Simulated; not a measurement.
Al₃Pt₂ (space group P-3m1)

```yaml
crystal:
  lattice:
    - [4.17284, 0.00000, 0.00000]
    - [-2.08642, 3.61379, 0.00000]
    - [0.00000, 0.00000, 5.15050]
  atoms:
    - { symbol: Al, position: [0.00000, 0.00000, 0.00000] }
    - { symbol: Al, position: [0.33333, 0.66667, 0.64670] }
    - { symbol: Al, position: [0.66667, 0.33333, 0.35330] }
    - { symbol: Pt, position: [0.33333, 0.66667, 0.16507] }
    - { symbol: Pt, position: [0.66667, 0.33333, 0.83493] }
```

The slice is a (1 -1 0 0) plane (indices of the conventional cell) through the point (0.333, 0.667, 0.165) (fractional), spanned by u = [110] and v = [001] in vectors of this cell: u (4.17 Å) and v (5.15 Å, at 90° to u). It covers one period; positions are fractions (u, v).

The numbers are results of LDA (plane waves to 420 eV, PAW, scalar-relativistic), not measurements. k mesh 13×13×9. Near the nuclei the fields are pseudised (PAW); where an atom keeps semicore shells as valence, they peak there. Al3Pt2 is run without spin polarisation. Al3Pt2 was relaxed with its symmetry unable to fall. Spin-orbit coupling is left out, though Pt is heavy. This structure of Al3Pt2 comes from the Materials Project and wasn't matched to a measured cell, so whether it has been observed is unchecked.

### Question
What is the ELF at the midpoint of the shortest Al–Pt line in this plane (2.48 Å)?

### Answer
0.5.

### Question
The ELF has a maximum in the middle third of the Al–Pt line. Where, and how high?

### Answer
0.70, 0.9 Å from Al.

### Question
Predict the map of the valence electron density on the slice.

### Answer
| v \ u | 0.00 | 0.15 | 0.31 | 0.46 | 0.62 | 0.77 | 0.92 |
|---|---|---|---|---|---|---|---|
| 0.88 | 0.6 | 0.1 | -0.5 | -0.6 | -0.6 | -0.3 | 0.5 |
| 0.75 | -0.4 | -0.6 | -0.6 | -0.4 | -0.5 | -0.6 | -0.5 |
| 0.62 | -0.7 | -0.6 | -0.6 | -0.4 | -0.5 | -0.6 | -0.7 |
| 0.50 | -1.2 | -0.8 | -0.7 | -0.7 | -0.7 | -0.7 | -1.2 |
| 0.38 | -0.8 | -0.7 | -0.8 | -0.9 | -0.9 | -0.7 | -0.8 |
| 0.25 | -0.3 | -0.5 | -0.8 | -1.0 | -0.9 | -0.6 | -0.4 |
| 0.12 | 0.6 | 0.1 | -0.6 | -0.8 | -0.7 | -0.3 | 0.5 |
| 0.00 | 1.1 | 0.6 | -0.4 | -0.7 | -0.6 | 0.0 | 1.0 |

Values: log₁₀ of the valence density in e/Å³. The scale is logarithmic, as a density can span decades between atoms and voids.
